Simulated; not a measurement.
With plane-wave PAW PBE, CaCd$_{2}$As$_{2}$ in the trigonal phase (P-3m1; As on 2d, Cd on 2d, Ca on 1a) relaxes to a = 4.448 Å, c = 7.224 Å. Its formation energy from the elements is -0.60 eV/atom, with no fitted shifts.

It is gapped at this level: 0.21 eV (direct). The valence maximum lies at Γ and the conduction minimum at Γ. The electron mass is 0.020, 0.020, 0.095 mₑ (principal values).

The bulk modulus is 489 kbar.

The workflow started from an entry of the Crystallography Open Database (COD). Whether it is the stable phase at ambient conditions was not checked. Symmetry was held in the PBE relaxation; its stability against distortions is not shown here. The references are the lowest solids computed at this level, not always the standard phases. Spin–orbit coupling is left out wherever it is not named.

Potentials: the later of the program's two PAW sets.
